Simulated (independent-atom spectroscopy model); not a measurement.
**X-ray reflectivity of TiSi₂ / Si₃N₄ / AlAs / Ti / Si**

Model calculation of the specular X-ray reflectivity by Parratt recursion with Névot-Croce roughness and Henke factors; no beam divergence or background; θ is the grazing angle of incidence, not 2θ. Photon energy 6930.3 eV; layers from the top.

```tsv
layer	density (g/cm³)	thickness (nm)	roughness of its top (nm)
TiSi₂	3.89	2.09	0.5
Si₃N₄	3.09	2.03	0.51
AlAs	3.41	29.3	0.36
Ti	4.32	49.2	0.28
Si	2.33	substrate	0.49
```

(θ (°), log₁₀ R): (0.060, -0.01), (0.070, -0.01), (0.080, -0.01), (0.090, -0.01), (0.100, -0.01), (0.110, -0.02), (0.120, -0.02), (0.130, -0.02), (0.140, -0.02), (0.150, -0.02), (0.160, -0.03), (0.170, -0.03), (0.180, -0.03), (0.190, -0.03), (0.200, -0.04), (0.210, -0.04), (0.220, -0.04), (0.230, -0.05), (0.240, -0.05), (0.250, -0.06), (0.260, -0.07), (0.270, -0.08), (0.280, -0.10), (0.290, -0.14), (0.300, -0.25), (0.310, -0.72), (0.320, -1.03), (0.330, -0.51), (0.340, -0.53), (0.350, -0.72), (0.360, -1.01), (0.370, -1.58), (0.380, -1.72), (0.390, -1.49), (0.400, -1.44), (0.410, -1.29), (0.420, -1.17), (0.430, -1.21), (0.440, -1.40), (0.450, -1.60)

The reflectivity stays below one half from 0.31° on. Away from its ends the grid shows 2 minima deeper than 0.02 in log₁₀ R, and log₁₀ R is -1.6 at 0.45°.
